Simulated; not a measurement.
Relaxed CaGaGeH (space group P3m1):

```xyz
4
Lattice="4.1018 0.0000 0.0000 -2.0509 3.5522 0.0000 0.0000 0.0000 4.6546" Properties=species:S:1:pos:R:3 pbc="T T T"
Ca     0.0000     2.3682     4.6406
Ga     0.0000     0.0000     2.6190
Ge     2.0509     1.1841     1.9716
H      0.0000     0.0000     4.3547
```

Scan: atom 3 (Ge, nearest neighbour Ga at 2.455 Å; its periodic images, 4.1 Å or more away, move with it) is displaced along Cartesian x, direction (1.000, 0.000, 0.000) in Cartesian axes, by s. The other atoms stay.

Calculation: PBEsol (plane waves to 420 eV, PAW, scalar-relativistic). k mesh 8×8×6 (Γ-centred), Fermi-Dirac smearing 0.05 eV. Energies are smeared free energies. As the smearing reaches across the gap at some points, energies and forces of such displacements shift with the k mesh and the smearing. CaGaGeH was relaxed with its symmetry unable to fall. The zero of ΔE is the undisplaced structure. The last digit holds for this mesh only.

```json
[
 {"s (Å)": "-0.490", "ΔE (meV/cell)": "1257.2"},
 {"s (Å)": "-0.392", "ΔE (meV/cell)": "784.5"},
 {"s (Å)": "-0.294", "ΔE (meV/cell)": "432.4"},
 {"s (Å)": "-0.196", "ΔE (meV/cell)": "withheld"},
 {"s (Å)": "-0.098", "ΔE (meV/cell)": "47.0"},
 {"s (Å)": "0.000", "ΔE (meV/cell)": "0.0"},
 {"s (Å)": "0.098", "ΔE (meV/cell)": "47.0"},
 {"s (Å)": "0.196", "ΔE (meV/cell)": "withheld"},
 {"s (Å)": "0.294", "ΔE (meV/cell)": "432.4"},
 {"s (Å)": "0.392", "ΔE (meV/cell)": "784.5"},
 {"s (Å)": "0.490", "ΔE (meV/cell)": "1257.2"}
]
```

**Question.** Fit an even polynomial form (powers 2, 4) to the given rows and predict ΔE at s = -0.196.

**Answer.** Least squares on the 9 given rows: ΔE = (4872)·s² + (1517)·s⁴, in meV/cell with s in Å; root-mean-square residual 0.04 meV/cell. At -0.196 the fit gives 189.4 meV/cell; the calculation gives 189.4 meV/cell, the same to the digits shown. The quadratic term alone would give 187.2 meV/cell.

(A displaced cell: forces are minus the slopes of the energy, force constants its curvatures, and phonons follow from these.)
